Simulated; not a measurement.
AlBRu$_{3}$ (cubic perovskite, space group No. 221), the unnamed program at the PBEsol level (PAW), all energies at zero smearing, with the estimated change up to a 700 eV cutoff added, with one set of potentials and settings (totals compare only within such a set). Cell of 5 atoms (1 Al, 3 Ru, 1 B): -18127.255 eV.

```json
[
 {"element": "Al", "reference phase": "Fm-3m, 1 atoms in the cell", "E (eV/atom)": "-524.5512"},
 {"element": "Ru", "reference phase": "P6_3/mmc, 2 atoms in the cell", "E (eV/atom)": "-5816.5470"},
 {"element": "B", "reference phase": "R-3m, 12 atoms in the cell", "E (eV/atom)": "-152.6704"}
]
```

Formation energy per atom, worked out: (-18127.255 − 1×(-524.5512) − 3×(-5816.5470) − 1×(-152.6704))/5 = -0.078 eV/atom (-8 kJ per mol of atoms), at 0 K, without zero-point energy or fitted corrections.

Space group Pm-3m (cubic perovskite). The start of the workflow was typed in or built on a structure type; neither database checked (COD, Materials Project) lists it. Whether it is the stable phase at ambient conditions was not checked. The PBEsol relaxation kept the symmetry of its start. At this level the phase is dynamically unstable (imaginary phonons). The run is not spin-polarised. The volume moved by -16 % from the start of the relaxation. The references are the lowest solids computed at this level, not always the standard phases.

Potentials: the earlier of the program's two PAW sets. The files were generated under PBE; for other functionals the program regenerates the frozen cores, and for LDA and PBEsol the local potential too.
